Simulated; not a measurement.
## In5Sb and its competing phases

Method: DFT PBE, scalar-relativistic, plane waves, PAW. Settings: cutoff 420 eV, Γ-centred meshes spaced at most about 0.3 Å⁻¹, and about 0.25 Å⁻¹ or finer for metals (2π included), Gaussian smearing. No spin polarisation.

Formation energies are uncorrected and refer to the elements' standard structures at the same level.

All energies are static (0 K, no zero-point motion). Spin–orbit coupling, which can matter for Sb, is left out.

The competitors are the elements and 5 reference phases of this chemical system (from databases or known types: In2Sb, In3Sb, In5Sb3, InSb, InSb3), relaxed at the same level; other known phases may be missing.

The candidate was reached from: Mg5Zn type (P-62m).

```cif
data_structure
_symmetry_space_group_name_H-M 'P-62m'
_symmetry_Int_Tables_number 189
_cell_length_a 5.8904
_cell_length_b 5.8904
_cell_length_c 5.5568
_cell_angle_alpha 90.000
_cell_angle_beta 90.000
_cell_angle_gamma 120.000
_cell_volume 166.97
loop_
_atom_site_label
_atom_site_type_symbol
_atom_site_symmetry_multiplicity
_atom_site_Wyckoff_symbol
_atom_site_fract_x
_atom_site_fract_y
_atom_site_fract_z
_atom_site_occupancy
In1 In 3 g 0.00000 0.66857 0.50000 1
In2 In 2 c 0.66667 0.33333 0.00000 1
Sb1 Sb 1 a 0.00000 0.00000 0.00000 1
```

The lowest competing mixture at this composition:

```tsv
phase	space group	source	share of atoms	ΔE_f (eV/atom)
In	-	element	0.6667	-0.0017
InSb	F-43m (No. 216)	COD	0.3333	-0.128
```

The lowest database cell of In (-0.0017) lies slightly below the reference, hence the non-zero entry.

Question: What are the hull's energy here, the candidate's formation energy and its margin?

Answer: The hull lies at -0.044 eV/atom, the weighted sum of the last column. The candidate has 0.021 eV/atom, which is 65 meV/atom above it. The candidate matches no cell in the subsets of the Crystallography Open Database and the Materials Project at hand. Checks: unstable against strain, though with no imaginary mode at Γ (other wave vectors untested). So it is a saddle point, neither stable nor metastable.
